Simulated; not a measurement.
A starting guess for CdSe:

```
CELL_PARAMETERS angstrom
      0.00000     3.08499     3.08499
      3.08499     0.00000     3.08499
      3.08499     3.08499     0.00000
ATOMIC_POSITIONS crystal
  Se 0.75000 0.75000 0.75000
  Cd 0.00000 0.00000 0.00000
```

Task: What pressure does DFT-PBE with PAW potentials find here?

Result: 0.6 GPa.

Task: Cell and atoms are relaxed under the start's symmetry. What changes?

Result: The volume grows by 1.3 % and the energy changes by -1 meV/atom; space group F-43m. Structure at the end of this first relaxation, on a coarse k-mesh:
```
CELL_PARAMETERS angstrom
      0.00000     3.09813     3.09813
      3.09813     0.00000     3.09813
      3.09813     3.09813     0.00000
ATOMIC_POSITIONS crystal
  Se 0.75000 0.75000 0.75000
  Cd 0.00000 0.00000 0.00000
```

Symmetry was held in the PBE relaxation.

Potentials: the later of the program's two PAW sets.
